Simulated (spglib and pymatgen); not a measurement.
LaI3: one structure

Space group Cmcm (No. 63); a = 4.455 Å, b = 14.629 Å, c = 10.161 Å, α = β = γ = 90.00°

```tsv
atom	site	symmetry	x	y	z
La	4c	m2m	0.5000	0.2425	0.2500
I	8f	m..	0.0000	0.3518	0.0663
I	4c	m2m	0.0000	0.0858	0.2500
```

### Question
With the formal charges La +3, I -1, give the electrostatic site potentials and the Ewald energy per formula unit.

### Answer
Ewald energy -38.15 eV per LaI3 (-3681 kJ/mol). Potentials: La (4c) -17.68 V, I (8f) 8.22 V, I (4c) 6.82 V (zero of potential: the cell average). This is the point-charge term alone, without repulsion, polarisation or covalency.

The structure is the DFT-relaxed one (GGA, GGA+U or r2SCAN) of Materials Project entry mp-27979. (spglib and pymatgen; tolerance 0.01 Å.)
